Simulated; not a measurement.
# Computed properties of Te2W

Te₂W:
```
Te2W
1.0
    3.54375     0.00000     0.00000
   -1.77187     3.06898     0.00000
    0.00000     0.00000    14.29120
Te W
4 2
Direct
  0.33333   0.66667   0.37575
  0.66667   0.33333   0.62425
  0.66667   0.33333   0.87575
  0.33333   0.66667   0.12425
  0.33333   0.66667   0.75000
  0.66667   0.33333   0.25000
```

Space group P6_3/mmc (No. 194); conventional cell a = 3.544 Å, b = 3.544 Å, c = 14.291 Å, α = 90.00°, β = 90.00°, γ = 120.00°.

Method: plane-wave PAW r²SCAN+D4. Geometry: relaxed at this level of theory. Other levels are named where they apply.

### Cell and energy

Volume per atom: 25.90 Å³
Density: 9.38 g/cm³
Formation energy from the elements (no fitted shifts): -0.090 eV/atom

### Electronic structure

- Band gap = 1.00 eV (indirect)
- Valence-band maximum = at K
- Conduction-band minimum = on the K–Γ line, 42 % of the way from K (6 equivalent valleys)
- Smallest direct gap on the standard path = 1.07 eV
- Electron effective mass = 0.35, 0.46, 0.59 mₑ (principal values)
- Electron effective mass with spin–orbit coupling = 0.34, 0.51, 0.59 mₑ (principal values)
- Hole effective mass = 0.37, 0.37, 0.98 mₑ (principal values)
- Hole effective mass with spin–orbit coupling = 0.29, 0.29, 1.5 mₑ (principal values)
- HSE06 gap on the r²SCAN+D4 cell = 1.27 eV
- Gap with spin–orbit coupling = 0.80 eV

### Phonons

* **Highest zone-centre frequency (without LO–TO term)**: 247 cm^-1
* **Zone-centre stability**: no imaginary mode at Γ

### Charges

- Bader charges = Te -0.37, W +0.73 e

The first step of the workflow began from a Materials Project structure, measured or hypothetical; the Crystallography Open Database copy checked does not list it. COD files the formula under space group No. 31. Its standing as an ambient phase is unchecked. The cell was relaxed with r²SCAN+D4 under the symmetry of its start. No spin polarisation was allowed. The references are the lowest solids computed at this level, not always the standard phases. Scalar-relativistic: spin–orbit coupling is off unless named, which matters more the heavier the elements.

Potentials: the later of the program's two PAW sets.
